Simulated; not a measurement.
# NbAl3: changing the functional

Space group I4/mmm (No. 139). a = 3.834 Å, b = 3.834 Å, c = 8.585 Å, α = 90.00°, β = 90.00°, γ = 90.00°
```csv
atom,site,symmetry,x,y,z
Nb,2a,4/mmm,0.0000,0.0000,0.0000
Al,4d,-4m2,0.5000,0.0000,0.2500
Al,2b,4/mmm,0.5000,0.5000,0.0000
```

The cell comes from a database or a generator and needn't be the stable form of this composition.

Kept alike: task equation of state; k mesh 10 × 10 × 10; occupations fermi-dirac, width 0.05 eV; no spin polarisation. Program: an electronic-structure code, built-in PAW. Cutoffs run from 420 to 500 eV. The mesh is that of the run's cell of 4 atoms. No spin-orbit coupling.

```csv
functional,volume (Å³/atom),bulk modulus (GPa)
LDA,15.301,138.8
PBEsol,15.658,133.3
r2SCAN,15.761,136.2
```

For a metal such a mesh leaves the last digits unconverged. Volume and modulus come from cells scaled at fixed shape and fractions; off cubic symmetry such a modulus can lie above the relaxed one. All rows use potentials made for PBE.

The volume runs from 15.301 (LDA) to 15.761 Å³/atom (r2SCAN). The bulk modulus runs from 133.3 (PBEsol) to 138.8 GPa (LDA).

Run times: 3 timed runs behind this (inputs of 4 atoms) took 43 to 61 s of wall time each, on 1 to 2 threads of Intel Xeon Platinum 8488C (Sapphire Rapids) or Intel Xeon at 2.3 GHz. The hosts were shared, so the times are rough. The program was a development build.
